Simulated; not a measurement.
## Energy ranking of LuZrO₃ structures

All numbers below come from DFT PBE, scalar-relativistic, plane waves, PAW. All cells share a 420 eV cutoff and Γ-centred k meshes spaced at most about 0.3 Å⁻¹ (about 0.25 or finer for metals, 2π included). No spin polarisation.

Energies over the elements count from the elements' standard structures at the same level (O₂ as a molecule), with no fitted energy shifts.

All energies are static (0 K, no zero-point motion). Larger cells and other orderings weren't all tried, so the list isn't exhaustive. The k mesh leaves some 4 meV/atom of noise in the energy of each metallic cell. Kohn–Sham gaps at this level usually fall short of measured ones. In Pmm2, P3m1 an odd number of electrons in the primitive cell allows no gap without spin; a larger cell or a magnetic state could open one. A magnetic state wasn't ruled out in cells without spin, among them Pmm2, P3m1.

Invented guesses were relaxed alike, and ends that match in structure were merged. ΔE counts from the first row. Coordination counts O atoms around Lu and Zr (those within 1.25 times the shortest such distance or 1.15 times the sum of covalent radii; a plus sign parts nearer from farther groups; a slash parts the counts of unlike sites). The ends were matched against large subsets of the Crystallography Open Database and the Materials Project, so a missing match doesn't prove that a structure is unreported.

| # | reached from | type and space group | atoms | Å³/atom | coordination | ΔE (meV/atom) | gap on mesh (eV) | in databases |
| --- | --- | --- | --- | --- | --- | --- | --- | --- |
| 1 | a relaxed cell, shaken at random and relaxed again | P-1 (No. 2) | 20 | 13.9 | Lu 7, Zr 4+1/5 | 0 | 0.58 | no match |
| 2 | a cell proposed by chemical analogy | P6_3/mmc (No. 194) | 10 | 14.0 | Lu 6, Zr 5 | 39 | 0.00 | no match |
| 3 | a cell proposed by chemical analogy | ilmenite, R-3 (No. 148) | 10 | 13.5 | Lu 6, Zr 6 | 98 | 0.00 | no match |
| 4 | a cell proposed by chemical analogy | R3c (No. 161) | 10 | 13.4 | Lu 6, Zr 6 | 101 | 0.00 | no match |
| 5 | NaIrO3 type (Cmcm) | Cmcm (No. 63) | 10 | 12.2 | Lu 6, Zr 6+2 | 132 | 0.00 | no match |
| 6 | a cell proposed by chemical analogy | Pmm2 (No. 25) | 5 | 13.9 | Lu 6, Zr 6 | 146 | 0.00 | no match |
| 7 | a cell proposed by chemical analogy | P3m1 (No. 156) | 5 | 12.6 | Lu 3+4, Zr 4+3 | 166 | 0.00 | no match |

The lowest: Space group P-1 (No. 2), triclinic, a = 3.620 Å, b = 6.314 Å, c = 12.161 Å, α = 90.9°, β = 90.6°, γ = 91.3°. Lu on its first site has 7 O at 2.24–2.46 Å, 3 Zr at 3.48–3.54 Å, 6 Lu at 3.56–3.78 Å, 1 O at 3.67 Å and 3 Zr at 3.82–4.01 Å; around Lu on its second site lie 7 O at 2.27–2.39 Å, 3 Zr at 3.45–3.60 Å, 6 Lu at 3.61–3.85 Å, 1 O at 3.76 Å and 3 Zr at 3.88–3.90 Å; around Zr on its first site lie 4 O at 2.08–2.14 Å, 1 O at 2.59 Å, 4 Zr at 3.31–3.62 Å, 3 Lu at 3.45–3.60 Å, 3 Lu at 3.82–3.90 Å and 2 Zr at 3.91 Å; Zr on its second site has 5 O at 2.02–2.13 Å, 4 Zr at 3.31–3.62 Å, 3 Lu at 3.49–3.54 Å, 3 O at 3.87–3.91 Å, 3 Lu at 3.88–4.01 Å and 2 Zr at 3.91 Å; O on its first site is surrounded by 1 Zr at 2.09 Å and 3 Lu at 2.27–2.30 Å; 5 more sites not described. Its energy over the elements is −3.217 eV/atom. Whether it is stable depends on the other phases of the system, which aren't compared here. An observed structure of this formula, if there is one, may be missing.

```cif
data_structure
_symmetry_space_group_name_H-M 'P-1'
_symmetry_Int_Tables_number 2
_cell_length_a 3.6203
_cell_length_b 6.3139
_cell_length_c 12.1609
_cell_angle_alpha 90.940
_cell_angle_beta 90.568
_cell_angle_gamma 91.292
_cell_volume 277.85
loop_
_atom_site_label
_atom_site_type_symbol
_atom_site_symmetry_multiplicity
_atom_site_Wyckoff_symbol
_atom_site_fract_x
_atom_site_fract_y
_atom_site_fract_z
_atom_site_occupancy
Lu1 Lu 2 i 0.24676 0.25703 0.51494 1
Lu2 Lu 2 i 0.26044 0.24340 0.02634 1
Zr1 Zr 2 i 0.72181 0.06268 0.25465 1
Zr2 Zr 2 i 0.24358 0.61045 0.24412 1
O1 O 2 i 0.75812 0.05166 0.08346 1
O2 O 2 i 0.24203 0.61309 0.07197 1
O3 O 2 i 0.74457 0.10749 0.42414 1
O4 O 2 i 0.24610 0.55380 0.41642 1
O5 O 2 i 0.31067 0.28858 0.21487 1
O6 O 2 i 0.75318 0.73517 0.28280 1
```

The second: Space group P6_3/mmc (No. 194), hexagonal, a = 3.614 Å, c = 12.372 Å. Lu is surrounded by 6 O at 2.30 Å, 2 O at 3.09 Å, 6 Lu at 3.61 Å and 6 Zr at 3.73 Å; Zr has 5 O at 2.09–2.12 Å, 6 Zr at 3.61 Å and 6 Lu at 3.73 Å; O on a site of symmetry 3m has 1 Zr at 2.12 Å and 3 Lu at 2.30 Å; O on a site of symmetry -6m2 has 3 Zr at 2.09 Å. Counting O atoms around Lu and Zr, the first has Lu 7, Zr 4+1/5 and the second has Lu 6, Zr 5. Cells relaxed within their symmetry can be saddle points. Some structure types and database cells were kept out of the candidates from the start, so a known form may be missing.
